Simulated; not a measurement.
A geometry of Cd away from equilibrium: step 17 of the relaxation of a generated cell, Cd placed in the AFLOW prototype A_tI8_139_h (as in C). Calculation: r2SCAN (plane waves to 500 eV, PAW, scalar-relativistic). Γ-centred k-mesh 10×10×10 on the run's cell (coarser than for final values), Fermi–Dirac smearing 0.05 eV.

```xyz
4
Lattice="-3.0016 3.0016 2.7216 3.0016 -3.0016 2.7216 3.0016 3.0016 -2.7216" Properties=species:S:1:pos:R:3 pbc="T T T"
Cd     1.5008     1.5008     0.0000
Cd    -1.5008     1.5008     2.7216
Cd     1.5008    -1.5008     2.7216
Cd     1.5008     1.5008     2.7216
```

Q: Which atoms carry the largest force, and which way does it point?

A: No atom: all forces are below 0.005 eV/Å; only the cell is out of equilibrium.

Q: What is the pressure?

A: +2.7 GPa, compression positive.

Q: How much energy per atom can still be gained by relaxing?

A: 0.04 eV/atom; the path ends in Pm-3m (No. 221) (AFLOW prototype A_cP1_221_a (A_h)).

No spin polarisation in the result.

The run could not lose the symmetry of its start: the end is stationary, and may be a saddle point rather than a minimum.

The end of the path is a generated cell of Cd: the first start was made by placing the elements on the sites of a structure type, and the end was not matched to a known phase here, so it may be hypothetical. Known forms of Cd include space group No. 194.
